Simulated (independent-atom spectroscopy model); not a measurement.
# Zr₃AlCo₈: ion backscattering

Material: Zr₃AlCo₈, density 7.927 g/cm³ (from a DFT-relaxed cell). Calculated for a thin film: kinematic factor at the mean atomic weight, Rutherford cross section in the laboratory frame with L'Ecuyer screening, area = atoms × cross section. Energy loss, isotope splitting and nuclear resonances are left out, resolution is ideal, and atoms about as light as the ion give no peak.

Conditions: 1.5 MeV ⁴He ions, scattering angle 150°.

```
energy (keV)  assignment  relative intensity  kinematic factor  cross section (b/sr)
         859          Al                 2.8            0.5724                 0.429
        1164          Co               100.0            0.7758                  1.90
        1273          Zr                82.4            0.8489                  4.18
```
